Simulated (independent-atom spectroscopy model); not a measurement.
Line intensities are computed for a thin foil, without absorption or detector efficiency. Only a fixed set of main lines is modelled (Kα, Kβ; from Sc Lℓ, Lη, Lα, Lβ1-4,6,15, Lγ1-3; from Gd Mα and Mβ, which are rough), and Siegbahn partners within 80 eV are merged at their weighted mean. Lines under 0.5 % are left out. Conditions: 200 keV beam, spectrum up to 20 keV.

Q: Every element of the compound shows at least one peak. Which elements are present, and in what ratio?

```csv
energy (keV),relative intensity
0.395,9.0
0.401,3.2
0.452,22.1
0.458,8.2
0.529,3.0
1.037,4.8
1.068,1.8
1.188,97.3
1.219,41.2
1.291,5.3
4.453,3.6
4.509,100.0
4.929,1.1
4.932,13.0
5.031,91.7
5.489,40.5
5.497,6.1
5.593,9.2
5.660,0.83
5.851,15.0
6.327,6.8
6.610,3.6
9.876,81.8
10.980,11.7
```

In this model the signal per atom, relative to the largest, is 1.00 for the peak at 4.509, 0.973 for the peak at 1.188, 0.917 for the peak at 5.031.

A: PrTiGe. Assignments: 0.395 Ti Lℓ, 0.401 Ti Lη, 0.452 Ti Lα1,2, 0.458 Ti Lβ1, 0.529 Ti Lβ3,4, 1.037 Ge Lℓ, 1.068 Ge Lη, 1.188 Ge Lα1,2, 1.219 Ge Lβ1, 1.291 Ge Lβ3,4, 4.453 Pr Lℓ, 4.509 Ti Kα1,2, 4.929 Pr Lη, 4.932 Ti Kβ1,3, 5.031 Pr Lα1,2, 5.489 Pr Lβ1, 5.497 Pr Lβ4, 5.593 Pr Lβ3, 5.660 Pr Lβ6, 5.851 Pr Lβ2,15, 6.327 Pr Lγ1, 6.610 Pr Lγ2,3, 9.876 Ge Kα1,2, 10.980 Ge Kβ1,3. Intensity over signal per atom gives Ti 100.0/1.00 ≈ 100, Ge 97.3/0.973 ≈ 100, Pr 91.7/0.917 ≈ 100, in the ratio 1 : 1 : 1.
